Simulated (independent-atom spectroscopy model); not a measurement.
Calculated for a thin film: kinematic factor at the mean atomic weight, Rutherford cross section in the laboratory frame with L'Ecuyer screening, area = atoms × cross section. Energy loss, isotope splitting and nuclear resonances are left out, resolution is ideal, and atoms about as light as the ion give no peak. Conditions: 3 MeV ⁷Li ions, scattering angle 160°.

Problem. Which composition gives this spectrum?

```tsv
energy (keV)	relative intensity
1114	12.1
1882	100.0
2470	51.3
```

In this model the signal per atom, relative to the largest, is 0.0523 for the peak at 1114, 0.229 for the peak at 1882, 1.00 for the peak at 2470.

A. CeSi₂Ni₉
B. Ce₃Si₈Ni₂
C. CeSiNi
D. Ce₂Si₉Ni₁₇

Solution. D. Assignments: 1114 Si, 1882 Ni, 2470 Ce. Intensity over signal per atom gives Si 12.1/0.0523 ≈ 230, Ni 100.0/0.229 ≈ 440, Ce 51.3/1.00 ≈ 51, in the ratio 9 : 17 : 2.
